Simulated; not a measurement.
Input file:

```yaml
crystal:
  lattice:
    - [0.0, 3.7261911808, 3.7261911808]
    - [3.7261911808, 0.0, 3.7261911808]
    - [3.7261911808, 3.7261911808, 0.0]
  atoms:
    - { symbol: "Y", position: [0.0, 0.0, 0.0] }
    - { symbol: Ge, position: [0.5, 0.5, 0.5] }
    - { symbol: Ge, position: [0.25, 0.25, 0.25] }
    - { symbol: Ge, position: [0.75, 0.75, 0.75] }
basis:
  ecutwfc: 420
kpoints:
  mp_grid: { grid: [10, 10, 10] }
hamiltonian:
  xc: pbe
scf:
  occupations: { method: gaussian, width: 0.1 }
output:
  forces: true
  stress: true
  eigenvalues: true
  populations: true
```

Run as
```bash
dft run input.yaml --threads 1 --pin off --max-ram 1331MiB --backend cpu --events-out ev --progress --plain --runs-dir out
```

Method: DFT PBE, scalar-relativistic, plane waves, PAW.

Abridged output:

```
Pseudopotentials: kind: paw
Pseudopotential: Y, paw, valence charge 11, recommended cutoff 420 eV (normal)
Pseudopotential: Ge, paw, valence charge 14, recommended cutoff 420 eV (normal)
Functional definition: PBE
Crystal: 4 atoms, lattice volume = 103.473 Å³
Basis set: ecut = 420 eV, 2085 PW (Γ), exchange–correlation on 72×72×72 points (8 copies of the dense FFT grid, shifted against one another)
Bands: 32, of which v1, the nominal top of the filled ones, is band 27 counted from 1 (26 counted from 0)
Symmetry: 48 space group operations
Space group: Fm-3m (ITA 225), of the structure as read, at distance tolerance 4.7e-5 Å
k-points: 47 of 1000
Initial density: superposition of atomic densities (neutral atoms: chi_scale 0, normalization atom), corrected by the library's trained network
Initial wavefunctions: pseudopotential atomic-orbital guess
Functional: x = pbe(κ = 0.804, μ = 0.21951497), c = pbe(β = 0.06672455)
SCF iter   1: F=—  HF=-16733.524883 eV  |F-HF|=—  |Δ(HF+E_count)|=         —  Δρ=1.68e-3  dr2=6.51e-3  ethr=1.77e-3  ⟨swp⟩=5.7  Hψ=5391  notcnv=0
SCF iter   2: F=—  HF=-16733.524361 eV  |F-HF|=—  |Δ(HF+E_count)|=   5.22e-4  Δρ=1.02e-3  dr2=1.70e-3  ethr=1.23e-5  ⟨swp⟩=2.0  Hψ=2561  notcnv=0
SCF iter   3: F=—  HF=-16733.524442 eV  |F-HF|=—  |Δ(HF+E_count)|=   8.11e-5  Δρ=3.70e-4  dr2=1.51e-4  ethr=3.21e-6  ⟨swp⟩=2.0  Hψ=2673  notcnv=0
SCF iter   4: F=—  HF=-16733.524374 eV  |F-HF|=—  |Δ(HF+E_count)|=   6.80e-5  Δρ=1.42e-4  dr2=1.46e-5  ethr=2.85e-7  ⟨swp⟩=2.0  Hψ=2673  notcnv=0
SCF iter   5: F=—  HF=-16733.524400 eV  |F-HF|=—  |Δ(HF+E_count)|=   2.59e-5  Δρ=4.38e-5  dr2=2.05e-6  ethr=2.76e-8  ⟨swp⟩=2.0  Hψ=2669  notcnv=0
SCF iter   6: F=-16733.524400 eV  HF=-16733.524400 eV  |F-HF|=2.21e-8  |Δ(HF+E_count)|=   3.10e-7  Δρ=8.14e-6  dr2=6.16e-8  ethr=1.89e-10  ⟨swp⟩=6.0  Hψ=7706  notcnv=0
SCF 1 converged in 6 iterations: F = -16733.524400 eV  dr2 = 6.16e-8
SCF converged after 6 iterations
Free energy (F): -16733.524400 eV
Harris-Foulkes:  -16733.524400 eV  (|F-HF|=2.21e-8)
Internal energy: -16733.508011 eV  (E = F + TS)
E sigma→0 (E₀):  -16733.516205 eV
Entropy (-TS):   -0.016389 eV (-4.097 meV/atom)
Fermi energy:    8.537900 eV
--- Per-component energies (eV) ---
  E_band       = -571.358670
  E_kinetic    = 625.980213
  E_local      = -7710.221243  (includes V_loc(G=0)·N_el)
  E_nonlocal   = 1293.251939
  E_hartree    = 3288.372195
  E_xc         = -395.643377
  E_vxc        = -386.523654  (∫ρ·V_xc dr)
  E_paw        = -8873.122240  (= ΣΔE_a)
  E_vpaw       = -970.610618  (= ΣTr[D̂ρ^β])
  E_aug_tail   = 0.000706  (compensation charges beyond the density's cutoff)
  E_ewald      = -4962.126203
  E_smearing   = -0.016389  (= −TS)
--- Forces (eV/Å), atoms counted from 1 ---
  atom   1  Y      0.00000000     0.00000000     0.00000000
  atom   2  Ge     0.00000000     0.00000000     0.00000000
  atom   3  Ge     0.00000000     0.00000000     0.00000000
  atom   4  Ge     0.00000000     0.00000000     0.00000000
--- Stress (GPa, compression-positive) ---
       -7.920907       0.000000       0.000000
        0.000000      -7.920907       0.000000
        0.000000       0.000000      -7.920907
  P = ⅓ Tr σ = -7.9209 GPa (-79.209 kbar)
--- Band table (eV; the first three rows and the last of 47) ---
  k-point 0: bands = ["-34.9312", "-16.1108", "-16.1108", "-16.1093", "-16.1093", "-16.1093", "-15.8290", "-15.8290", "-15.8290", "-15.8155", "-15.8155", "-15.8116", "-15.8116", "-15.8116", "-15.7993", "-15.7993", "-14.8644", "-14.8644", "-14.8644", "-1.8854", "2.2218", "3.3537", "6.2758", "6.2758", "6.2758", "7.7231", "7.7231", "7.7231", "9.5237", "9.5237", "10.6404", "10.6404"]
  k-point 1: bands = ["-34.9312", "-16.1108", "-16.1108", "-16.1094", "-16.1094", "-16.1093", "-15.8284", "-15.8284", "-15.8275", "-15.8151", "-15.8151", "-15.8122", "-15.8118", "-15.8118", "-15.7997", "-15.7997", "-14.8667", "-14.8647", "-14.8647", "-1.8101", "2.0964", "3.2026", "6.2575", "6.2575", "6.2825", "7.6476", "7.6476", "8.2608", "9.7425", "9.7425", "10.0750", "10.5887"]
  k-point 2: bands = ["-34.9311", "-16.1109", "-16.1109", "-16.1094", "-16.1094", "-16.1092", "-15.8270", "-15.8270", "-15.8238", "-15.8141", "-15.8141", "-15.8136", "-15.8125", "-15.8125", "-15.8008", "-15.8008", "-14.8727", "-14.8656", "-14.8656", "-1.5888", "1.7479", "2.8514", "6.1839", "6.1839", "6.5549", "7.5819", "7.5819", "9.1954", "9.4221", "10.0304", "10.0304", "10.6517"]
  k-point 46: bands = ["-34.9309", "-16.1106", "-16.1104", "-16.1097", "-16.1095", "-16.1092", "-15.8227", "-15.8185", "-15.8173", "-15.8163", "-15.8140", "-15.8130", "-15.8121", "-15.8113", "-15.8045", "-15.8024", "-14.8833", "-14.8791", "-14.8742", "0.4385", "0.4838", "0.7356", "4.6044", "6.4138", "7.4394", "7.8207", "9.1015", "9.3504", "10.5206", "10.6543", "10.8148", "11.0073"]
--- Löwdin populations: 4 sites ---
  site symbol q [e]
     0      Y     10.3585
     1     Ge     14.0275
     2     Ge     14.2528
     3     Ge     14.2528
  spilling = 0.002048 (of n_electrons = 53.000000)
```

Self-consistency was reached.

Time and hardware: the PBE single point behind this (4 atoms in its input) took 17 s on one thread (processor not recorded). The program was a development build.
